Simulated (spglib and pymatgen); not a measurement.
## Ge3N4 in P6₃/m

Space group P6₃/m (No. 176); a = b = 8.051 Å, c = 3.084 Å, α = β = 90.00°, γ = 120.00°

```tsv
atom	site	symmetry	x	y	z
Ge	6h	m..	0.2355	0.4063	0.2500
N	2c	-6..	0.3333	0.6667	0.2500
N	6h	m..	0.3304	0.0273	0.2500
```

Question: Expand the sites to the full conventional cell.

Answer: 14 atoms, in fractional coordinates:

| atom | x | y | z |
|---|---|---|---|
| Ge | 0.1708 | 0.7645 | 0.2500 |
| Ge | 0.2355 | 0.4063 | 0.2500 |
| Ge | 0.4063 | 0.1708 | 0.7500 |
| Ge | 0.5937 | 0.8292 | 0.2500 |
| Ge | 0.7645 | 0.5937 | 0.7500 |
| Ge | 0.8292 | 0.2355 | 0.7500 |
| N | 0.3333 | 0.6667 | 0.2500 |
| N | 0.6667 | 0.3333 | 0.7500 |
| N | 0.0273 | 0.6969 | 0.7500 |
| N | 0.3031 | 0.3304 | 0.7500 |
| N | 0.3304 | 0.0273 | 0.2500 |
| N | 0.6696 | 0.9727 | 0.7500 |
| N | 0.6969 | 0.6696 | 0.2500 |
| N | 0.9727 | 0.3031 | 0.2500 |

Structure: Materials Project mp-13852, relaxed with DFT. Analysis: spglib and pymatgen, 0.01 Å.
